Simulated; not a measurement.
SiSe2 in space group Pnnm (No. 58; Si on 2a, Se on 4g) at seven volumes, PBE in a plane-wave PAW code, shape and atoms relaxed at each. One row is withheld.

```json
[
 {"V (Å³/atom)": "19.437", "P (GPa)": "6.07"},
 {"V (Å³/atom)": "20.077", "P (GPa)": "3.48"},
 {"V (Å³/atom)": "20.718", "P (GPa)": "1.45"},
 {"V (Å³/atom)": "21.359", "P (GPa)": "0.00"},
 {"V (Å³/atom)": "22.000", "P (GPa)": "-0.82"},
 {"V (Å³/atom)": "22.640", "P (GPa)": "-1.32"},
 {"V (Å³/atom)": "23.281", "P (GPa)": "?"}
]
```

Problem. Fit the shown pressures and predict the withheld one.

Solution. P = (3/2)B₀(x^(7/2) − x^(5/2))[1 + (3/4)(B′ − 4)(x − 1)] with x = (V₀/V)^(2/3). Least squares on the six rows gives V₀ = 21.405 Å³/atom, B₀ = 35.9 GPa, B′ = 13.12. At V = 23.281, x = 0.9455 and P = -1.60 GPa. The run itself gave -1.59 GPa.

The cell is a constructed one: a structure type filled with these elements; neither database checked (COD, Materials Project) lists it. COD files the formula under space group No. 72, so this cell is another polymorph or a model. Its standing as an ambient phase is unchecked. The cell was relaxed with PBE under the symmetry of its start; whether a distortion lowers the energy is not shown.

Potentials: the later of the program's two PAW sets.
